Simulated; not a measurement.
Relaxed Na2Se (anti-fluorite):

```yaml
crystal:
  lattice:
    - [0.00000, 3.39131, 3.39131]
    - [3.39131, 0.00000, 3.39131]
    - [3.39131, 3.39131, 0.00000]
  atoms:
    - { symbol: Na, position: [0.25000, 0.25000, 0.25000] }
    - { symbol: Na, position: [0.75000, 0.75000, 0.75000] }
    - { symbol: Se, position: [0.00000, 0.00000, 0.00000] }
```

Computed with r2SCAN (plane waves to 500 eV, PAW, scalar-relativistic). k mesh 7×7×7 (Γ-centred), Fermi-Dirac smearing 0.05 eV. Na2Se was relaxed with its symmetry unable to fall.

One atom of the cell was then moved (with its periodic images), all else fixed, and the forces (eV/Å) came out as:

```
atom      Fx      Fy      Fz
----  ------  ------  ------
Na1   -0.380  -0.380   0.030
Na2    2.038   2.038  -2.433
Se3   -1.659  -1.659   2.403
```

**Question.** Which atom was moved, and by which vector (Å)?

**Answer.** Na2, by (-0.62, -0.62, 0.00), 0.88 Å in all.

(For displaced atoms, the force is minus the slope of the energy, and its curvature is a force constant, which sets phonon frequencies.)
